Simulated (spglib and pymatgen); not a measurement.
This cell was written in a non-standard basis with a shifted origin.

```xyz
8
Lattice="6.0735 0.0000 -10.7776 9.1103 -5.2598 0.0000 3.0368 -5.2598 0.0000" Properties=species:S:1:pos:R:3 pbc="T T T"
K     11.3353    -5.1540    -8.7444
K      8.2984    -3.4007   -10.5154
K     11.3352    -8.6605    -3.3556
K     11.3353    -5.1540    -5.1266
K      8.2985    -6.9073    -1.5467
K      5.2617    -1.6474    -6.9355
Sb     5.2617    -5.1540    -1.5467
Sb     8.2984    -3.4007    -6.9355
```

Question: Determine the space group and list the independent atoms.

Answer: Hexagonal, point group 6/mmm, Pearson symbol hP8; the primitive cell holds 8 atoms. Sites, in one of the equivalent choices of origin:

Space group P6₃/mmc (No. 194); a = b = 6.074 Å, c = 10.778 Å, α = β = 90.00°, γ = 120.00°

```tsv
atom	site	symmetry	x	y	z
K	4f	3m.	0.6667	0.3333	0.0822
K	2b	-6m2	0.0000	0.0000	0.2500
Sb	2c	-6m2	0.3333	0.6667	0.2500
```

The structure is the DFT-relaxed one (GGA, GGA+U or r2SCAN) of Materials Project entry mp-14017. By spglib and pymatgen, symprec 0.01 Å.
